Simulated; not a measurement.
**Structure search for Zr2MnN2**

Method: DFT PBE, scalar-relativistic, plane waves, PAW. All cells share a 420 eV cutoff and Γ-centred k meshes spaced at most about 0.3 Å⁻¹ (about 0.25 or finer for metals, 2π included). Spin is collinear in cells that carry moments; the others ran without spin or lost their moments.

The zero of energy is the elements' standard structures at the same level (N₂ as a molecule); no fitted shifts are applied.

Temperature and zero-point effects are left out. Larger cells and other orderings weren't all tried, so the list isn't exhaustive. The k mesh leaves some 4 meV/atom of noise in the energy of each metallic cell. Another magnetic order may lie lower.

Invented guesses were relaxed alike, and ends that match in structure, energy and magnetic state were merged. ΔE counts from the first row. Coordination counts N atoms around Mn and Zr (those within 1.25 times the shortest such distance or 1.15 times the sum of covalent radii, 1.27 where that leaves under three; a plus sign parts nearer from farther groups; the shortest distance is added where it exceeds 1.18 times the sum of covalent radii). The ends were matched against large subsets of the Crystallography Open Database and the Materials Project, so a missing match doesn't prove that a structure is unreported.

| # | reached from | type and space group | atoms | Å³/atom | coordination | ΔE (meV/atom) | gap on mesh (eV) | moments | in databases |
| --- | --- | --- | --- | --- | --- | --- | --- | --- | --- |
| 1 | NdCo2B2 type (I4/mmm) | I4/mmm (No. 139) | 5 | 16.1 | Zr 4, Mn 2 | 0 | 0.00 | parallel, 2.5 μB | no match |
| 2 | Nd2CdCu2 type (P4/mbm) | P4/mbm (No. 127) | 10 | 11.7 | Zr 2+4, Mn 4 | 51 | 0.00 | parallel, 0.9 μB | no match |
| 3 | NdCo2B2 type (I4/mmm) | I4/mmm (No. 139) | 5 | 14.6 | Zr 4, Mn 2 | 135 | 0.00 | none | no match |
| 4 | PrFe2Ge2 type (I4/mmm) | I4/mmm (No. 139) | 5 | 15.9 | Zr 4, Mn 8 from 3.3 Å | 137 | 0.00 | parallel, 4.3 μB | no match |
| 5 | MgAl2C2 type (P-3m1) | P-3m1 (No. 164) | 5 | 17.2 | Zr 4, Mn 6 from 3.6 Å | 154 | 0.00 | parallel, 4.2 μB | no match |

The lowest: Space group I4/mmm (No. 139), tetragonal, a = 4.460 Å, c = 8.076 Å. Around Zr lie 4 N at 2.23 Å, 4 Mn at 3.01 Å and 4 Zr at 3.15 Å; around Mn lie 2 N at 1.87 Å and 8 Zr at 3.01 Å; N has 1 Mn at 1.87 Å and 4 Zr at 2.23 Å. Its energy over the elements is −0.84 eV/atom. It lies below the elements, which doesn't yet make it stable against other compounds or structures. An observed structure of this formula, if there is one, may be missing.

Space group I4/mmm (No. 139). a = 4.460 Å, b = 4.460 Å, c = 8.076 Å, α = 90.00°, β = 90.00°, γ = 90.00°
| atom | site | symmetry | x | y | z |
| --- | --- | --- | --- | --- | --- |
| Zr | 4d | -4m2 | 0.0000 | 0.5000 | 0.2500 |
| Mn | 2a | 4/mmm | 0.0000 | 0.0000 | 0.0000 |
| N | 4e | 4mm | 0.0000 | 0.0000 | 0.2318 |

The second: Space group P4/mbm (No. 127), tetragonal, a = 6.146 Å, c = 3.090 Å. Zr is surrounded by 2 N at 2.21 Å, 4 N at 2.50 Å, 4 Mn at 2.77 Å, 1 Zr at 2.83 Å and 6 Zr at 3.09–3.25 Å; around Mn lie 4 N at 2.32 Å and 8 Zr at 2.77 Å; N has 2 Zr at 2.21 Å, 2 Mn at 2.32 Å, 4 Zr at 2.50 Å and 1 N at 2.71 Å. Counting N atoms around Mn and Zr, the first has Zr 4, Mn 2 and the second has Zr 2+4, Mn 4. Cells relaxed within their symmetry can be saddle points.

```xyz
10
Lattice="6.1463 0.0000 0.0000 0.0000 6.1463 0.0000 0.0000 0.0000 3.0896" Properties=species:S:1:pos:R:3 pbc="T T T"
Zr    1.0018    4.0750    0.0000
Zr    5.1445    2.0713    0.0000
Zr    2.0713    1.0018    0.0000
Zr    4.0750    5.1445    0.0000
Mn    3.0732    3.0732    1.5448
Mn    0.0000    0.0000    1.5448
N     2.1161    5.1893    1.5448
N     4.0302    0.9570    1.5448
N     0.9570    2.1161    1.5448
N     5.1893    4.0302    1.5448
```

Some candidate types were left out of the draw beforehand, so a known form may be missing.
